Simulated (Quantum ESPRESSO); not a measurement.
```yaml
crystal:
  lattice:
    - [2.02113, 1.16690, 6.72590]
    - [-2.02113, 1.16690, 6.72590]
    - [0.00000, -2.33380, 6.72590]
  atoms:
    - { symbol: La, position: [0.74190, 0.74190, 0.74190] }
    - { symbol: La, position: [0.25810, 0.25810, 0.25810] }
    - { symbol: O, position: [0.62271, 0.62271, 0.62271] }
    - { symbol: O, position: [0.37729, 0.37729, 0.37729] }
    - { symbol: F, position: [0.87264, 0.87264, 0.87264] }
    - { symbol: F, position: [0.12736, 0.12736, 0.12736] }
```
The cell was made here from a computed Materials Project entry: F5 and its equivalents moved by 0.04 Å along (0.00, 0.00, 1.00), space group kept. The parent is LaOF in R-3m; whether this form has been observed was not checked. Stability against distortions was not tested. The run has no spin polarisation.

A lattice sum over point charges, one formal value an element (La +3, O -2, F -1), with no Sternheimer factor, costs far less than a self-consistent run. Taken along the main axis of each site's self-consistent tensor, it gives:

```
site             V along that axis, point charges (a.u.)
---------------  ---------------------------------------
La (atoms 1, 2)                                    0.004
O (atoms 3, 4)                                    -0.007
F (atoms 5, 6)                                     0.002
```

Q: How do the values of the PAW reconstruction of the field gradient on a scalar-relativistic PBE ground state (a modified build of Quantum ESPRESSO, JTH datasets) compare?

A: 
```csv
site,"Vzz, PAW (a.u.)",PAW over point charges
La,0.384,92
O,-0.024,3.4
F,0.068,–
```
  Cores are frozen. Against all-electron runs on small test molecules, this scheme's |Vzz| missed by −2 to +6 % on O, −6 to +4 % (−29 % in KF) on F. La had no test against all-electron runs. Spin–orbit coupling is left out, a limit on La.
